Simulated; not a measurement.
Cs (bcc (W type)), relaxed with LDA (plane waves, PAW): a = b = c = 5.7591 Å, α = β = γ = 90.00°.

* **K_Hill (GPa)**: 2.5
* **G_Hill (GPa)**: 0.9
* **Θ_D (K)**: 45.6

Task: The same phase is relaxed and computed with PBE+D3(BJ) in the same code. What are the cell and these values now?

Result: a = 6.040 Å, b = 6.040 Å, c = 6.040 Å, α = 90.00°, β = 90.00°, γ = 90.00°.

- K_Hill (GPa): 2.1
- G_Hill (GPa): 0.8
- Θ_D (K): 43.7

Relaxed far from the usual cell of the phase: Cs, bcc (W type) with LDA. All cells were relaxed under the symmetry of their starts (and spin orders); stability against distortions was not tested throughout. Scalar-relativistic: spin–orbit coupling is off unless named, which matters more the heavier the elements.

Potentials: the later of the program's two PAW sets.

The program is a plane-wave DFT code.
